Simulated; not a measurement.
CrAuS2 under several functionals and dispersion corrections (calculated)

Starting cell:

```
CELL_PARAMETERS angstrom
1.74569 1.00787 7.11716
-1.74569 1.00787 7.11716
0.00000 -2.01575 7.11716
ATOMIC_POSITIONS crystal
Cr 0.33289 0.33289 0.33289
S 0.94073 0.94073 0.94073
S 0.72505 0.72505 0.72505
Au 0.83289 0.83289 0.83289
```

Plane waves and PAW, scalar-relativistic (no spin–orbit coupling), 8×8×8 k-mesh. Spin-polarised, started with parallel moments of up to 2.9 μB. In the setting of the table the starting cell (space group R-3m) has 7.397 × 7.397 × 7.397 Å, angles 27.3 / 27.3 / 27.3°. Each functional was followed to zero pressure with shape and atoms relaxed, then fitted over four more volumes within ±4 % of it.

(1) What cell, stiffness and gap does each give?

Results:

(1) 
```tsv
functional	V0 (Å³/atom)	cell	B0 (GPa)	B′ from the pressures	gap on the mesh	largest moment in an atom's sphere (μB)	cutoff (eV)
BLYP	20.84	7.510 × 7.510 × 7.510 Å, angles 28.2 / 28.2 / 28.2°	61	4.4	0.85 eV	2.73	420
r2SCAN + rVV10	18.95	7.397 × 7.397 × 7.397 Å, angles 27.4 / 27.4 / 27.4°	80	4.1	1.01 eV	2.72	500
r2SCAN + D4	18.99	7.392 × 7.392 × 7.392 Å, angles 27.5 / 27.5 / 27.5°	80	4.1	1.05 eV	2.73	500
```

The volumes span 10.0 %, from r2SCAN + rVV10 to BLYP, and the stiffness falls as the cell grows. Of 5 runs of this kind 2 are left out: 2 are in doubt (a loose fit, a gap or moment that comes and goes along the fit, no cell at zero pressure, a state that may not be the lowest or a known fault).

Caveats: gaps at these levels are rough, and mostly too small; only parallel moments were run, and the real order may differ, which changes gaps.

Points behind the fit for r2SCAN + D4:

| V (Å³/atom) | E − Emin (meV/atom) | P (GPa) |
| --- | --- | --- |
| 18.225 | 8.20 | 3.56 |
| 18.605 | 2.01 | 1.70 |
| 18.985 | 0.00 | 0.02 |
| 19.364 | 1.77 | -1.49 |
| 19.744 | 6.96 | -2.86 |

Timing: 20 of the runs behind this (inputs of 4 atoms) took 12 to 86 s of wall time each (median 59 s), on 4 threads of Arm Neoverse V1. Launch command: `dft run input.yaml --threads 4 --pin off --max-ram 8192MiB --backend cpu --events-out ev --progress --plain --runs-dir out`. The hosts were shared with other jobs. The program was a development build.
